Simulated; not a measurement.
Input:

Starting cell, ZrN (rock salt):

```
ZrN
1.0
    0.00000     2.29325     2.29325
    2.29325     0.00000     2.29325
    2.29325     2.29325     0.00000
N Zr
1 1
Direct
  0.00000   0.00000   0.00000
  0.50000   0.50000   0.50000
```

In each cell atom 1 (N, nearest neighbour Zr at 2.293 Å; its periodic images, 3.2 Å or more away, move with it) moves by s·(-1.000, 0.000, 0.000) (towards the nearest neighbour), the rest being held.

Computed with r2SCAN (plane waves to 500 eV, PAW, scalar-relativistic). k mesh 14×14×14 (Γ-centred), Fermi-Dirac smearing 0.05 eV. The energy includes the smearing's −TS. Left out: 4 of 11 points, with atoms too close for the PAW data. With partly filled bands, energies and forces of such displacements shift with the k mesh and the smearing. The PAW data are the program's earlier set. ZrN is run without spin polarisation. ZrN was relaxed with its symmetry unable to fall. The zero of ΔE is the undisplaced structure.

The scan covers s from -0.414 to 0.414 Å in 7 points.

**Question.** Is this a single well or a double well?

**Answer.** A single well with its minimum at or next to zero displacement.

**Question.** Is the energy the same for equal positive and negative displacements?

**Answer.** Even: the same for both signs. With its periodic images moving along, the atom's site symmetry in this cell is m-3m.

**Question.** What force acts on the atom along the line at s = -0.414 Å?

**Answer.** 5.29 eV/Å.

**Question.** What is the force constant k = d²E/ds² of this move at s = 0?

**Answer.** 10.3 eV/Å².

**Question.** With two atoms in the cell this is the zone-centre optical mode. What wavenumber follows?

**Answer.** 481 cm⁻¹.

(A displaced cell: forces are minus the slopes of the energy, force constants its curvatures, and phonons follow from these.)
